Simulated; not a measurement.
Input:

Co₂Si:
```cif
data_Co4Si2
_chemical_formula_sum 'Co4 Si2'
_space_group_name_H-M_alt 'P 1'
_space_group_IT_number 1
_cell_length_a 3.44802
_cell_length_b 3.44802
_cell_length_c 5.66957
_cell_angle_alpha 90.000
_cell_angle_beta 90.000
_cell_angle_gamma 90.000
loop_
_space_group_symop_operation_xyz
  'x, y, z'
loop_
_atom_site_label
_atom_site_type_symbol
_atom_site_fract_x
_atom_site_fract_y
_atom_site_fract_z
_atom_site_occupancy
Co1 Co 0.00000 0.00000 0.00000 1
Co2 Co 0.50000 0.50000 0.00000 1
Co3 Co 0.50000 0.00000 0.34012 1
Co4 Co 0.00000 0.50000 0.65988 1
Si1 Si 0.50000 0.00000 0.73751 1
Si2 Si 0.00000 0.50000 0.26249 1
```
The run is spin-polarised; directions of the spins, atom by atom: ↑ ↑ ↑ ↑ 0 0.

This is the r²SCAN-relaxed structure.

**Question.** All from the unnamed program at the r²SCAN level (PAW), unless another level is named. Give the electronic character.

**Answer.** metallic (no gap).

**Question.** Give the density of states at the Fermi level.

**Answer.** 0.57 states/eV per atom (mean over ±0.08 eV).

**Question.** And the formation energy from the elements (no fitted shifts)?

**Answer.** -0.17 eV/atom.

Space group P4/nmm. The cell is a constructed one: a structure type filled with these elements; neither database checked (COD, Materials Project) lists it. COD files the formula under space group No. 62. Whether it is the stable phase at ambient conditions was not checked. The cell was relaxed with r²SCAN under the symmetry of its start; whether a distortion lowers the energy is not shown. The final state is ferromagnetic, chosen from 2 collinear starts compared on coarse meshes (ties went to the first, and starts can fall back to one state), not a proven ground state. Other orbital occupations within this spin state were not tried. The references are the lowest solids computed at this level, not always the standard phases.

Potentials: the later of the program's two PAW sets.
